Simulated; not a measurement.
Question: HfCo (CsCl type, space group No. 221) is relaxed with r²SCAN (plane waves, PAW). What lattice parameters of the conventional cell result?

Answer: a = 3.170 Å.

These are the values of the symmetrised cell.

Space group Pm-3m (CsCl type). The workflow started from a Materials Project entry (that database holds measured and hypothetical structures alike); the Crystallography Open Database files this formula in space group No. 221, but the cells were not matched. Whether it is the stable phase at ambient conditions was not checked. Symmetry was held in the r²SCAN relaxation, as lowered by the spin order; whether a distortion lowers the energy is not shown. Magnetic state: ferrimagnetic, chosen from 4 collinear starts compared on coarse meshes (ties went to the first, and starts can fall back to one state), not a proven ground state. Other orbital occupations within this spin state were not tried. Spin–orbit coupling is left out wherever it is not named.

Potentials: the later of the program's two PAW sets.
